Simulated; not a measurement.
TePd:
```cif
data_Pd4Te4
_chemical_formula_sum 'Te4 Pd4'
_space_group_name_H-M_alt 'Cmcm'
_space_group_IT_number 63
_space_group_name_Hall '-C 2c 2'
_cell_length_a 3.79140
_cell_length_b 10.39852
_cell_length_c 4.03955
_cell_angle_alpha 90.000
_cell_angle_beta 90.000
_cell_angle_gamma 90.000
loop_
_atom_site_label
_atom_site_type_symbol
_atom_site_symmetry_multiplicity
_atom_site_Wyckoff_symbol
_atom_site_fract_x
_atom_site_fract_y
_atom_site_fract_z
_atom_site_occupancy
Te1 Te 4 c 0.00000 0.35949 0.25000 1
Pd1 Pd 4 c 0.00000 0.09738 0.25000 1
```
(The calculation used a cell of 4 atoms; values per cell refer to that cell.)

Relaxed with PBEsol.

### Question
Which orbitals make up the states near the Fermi level in PBEsol in a plane-wave PAW code?

### Answer
Within 0.5 eV of the Fermi level: Te 5p 55 %, Pd 4d 34 %, outside the projected shells 7 %. Projections are on Löwdin-orthogonalised atomic valence shells; empty p or d shells of many metals are not among them.

### Question
Tabulate the density of states.

### Answer
States/eV per cell of 4 atoms, in 0.25 eV bins, energy from the Fermi level.

| E (eV) | total | Pd 4d | Te 5p | Te 5s |
|---|---|---|---|---|
| -7.85 | 0.00 | 0.00 | 0.00 | 0.00 |
| -7.60 | 0.00 | 0.00 | 0.00 | 0.00 |
| -7.35 | 0.00 | 0.00 | 0.00 | 0.00 |
| -7.10 | 0.25 | 0.04 | 0.20 | 0.00 |
| -6.85 | 0.69 | 0.11 | 0.53 | 0.01 |
| -6.60 | 1.11 | 0.20 | 0.84 | 0.02 |
| -6.35 | 1.64 | 0.34 | 1.21 | 0.03 |
| -6.10 | 3.45 | 0.88 | 2.43 | 0.04 |
| -5.85 | 4.06 | 1.14 | 2.78 | 0.05 |
| -5.60 | 1.74 | 0.61 | 1.05 | 0.04 |
| -5.35 | 2.07 | 0.92 | 1.07 | 0.03 |
| -5.10 | 4.02 | 2.04 | 1.87 | 0.04 |
| -4.85 | 4.50 | 2.23 | 2.13 | 0.05 |
| -4.60 | 4.93 | 2.79 | 2.02 | 0.04 |
| -4.35 | 4.14 | 2.64 | 1.41 | 0.03 |
| -4.10 | 5.42 | 3.77 | 1.51 | 0.03 |
| -3.85 | 4.94 | 3.79 | 1.03 | 0.02 |
| -3.60 | 4.79 | 4.12 | 0.59 | 0.02 |
| -3.35 | 5.16 | 4.25 | 0.81 | 0.04 |
| -3.10 | 6.33 | 5.31 | 0.89 | 0.03 |
| -2.85 | 5.10 | 4.45 | 0.55 | 0.02 |
| -2.60 | 9.35 | 8.46 | 0.67 | 0.09 |
| -2.35 | 7.57 | 6.53 | 0.74 | 0.16 |
| -2.10 | 8.13 | 6.68 | 1.05 | 0.18 |
| -1.85 | 4.87 | 3.61 | 0.95 | 0.15 |
| -1.60 | 3.12 | 2.04 | 0.83 | 0.13 |
| -1.35 | 2.13 | 1.30 | 0.66 | 0.09 |
| -1.10 | 2.45 | 1.34 | 0.89 | 0.11 |
| -0.85 | 2.55 | 1.25 | 1.06 | 0.11 |
| -0.60 | 2.88 | 1.21 | 1.37 | 0.11 |
| -0.35 | 2.59 | 1.00 | 1.32 | 0.09 |
| -0.10 | 2.19 | 0.78 | 1.18 | 0.07 |
| 0.15 | 2.01 | 0.64 | 1.17 | 0.05 |
| 0.40 | 1.99 | 0.58 | 1.22 | 0.04 |
| 0.65 | 1.95 | 0.52 | 1.24 | 0.03 |
| 0.90 | 1.92 | 0.49 | 1.27 | 0.02 |
| 1.15 | 2.18 | 0.53 | 1.48 | 0.02 |
| 1.40 | 2.32 | 0.54 | 1.64 | 0.01 |
| 1.65 | 2.25 | 0.51 | 1.63 | 0.00 |
| 1.90 | 1.09 | 0.25 | 0.81 | 0.00 |
| 2.15 | 0.11 | 0.02 | 0.09 | 0.00 |
| 2.40 | 0.00 | 0.00 | 0.00 | 0.00 |
| 2.65 | 0.34 | 0.02 | 0.03 | 0.00 |
| 2.90 | 1.37 | 0.08 | 0.14 | 0.00 |
| 3.15 | 1.65 | 0.08 | 0.17 | 0.00 |
| 3.40 | 2.04 | 0.08 | 0.20 | 0.00 |
| 3.65 | 1.62 | 0.05 | 0.13 | 0.00 |
| 3.90 | 1.78 | 0.05 | 0.12 | 0.00 |
| 4.15 | 1.83 | 0.04 | 0.12 | 0.00 |
| 4.40 | 1.93 | 0.04 | 0.12 | 0.00 |
| 4.65 | 1.57 | 0.03 | 0.10 | 0.00 |
| 4.90 | 1.45 | 0.03 | 0.09 | 0.00 |

The start of the workflow was typed in or built on a structure type; neither database checked (COD, Materials Project) lists it. COD files the formula under space group No. 194, so this cell is another polymorph or a model. Whether it is the stable phase at ambient conditions was not checked. The cell was relaxed with PBEsol under the symmetry of its start; whether a distortion lowers the energy is not shown. The run is not spin-polarised. Spin–orbit coupling is left out wherever it is not named.

Potentials: the earlier of the program's two PAW sets. The files were generated under PBE; for other functionals the program regenerates the frozen cores, and for LDA and PBEsol the local potential too.
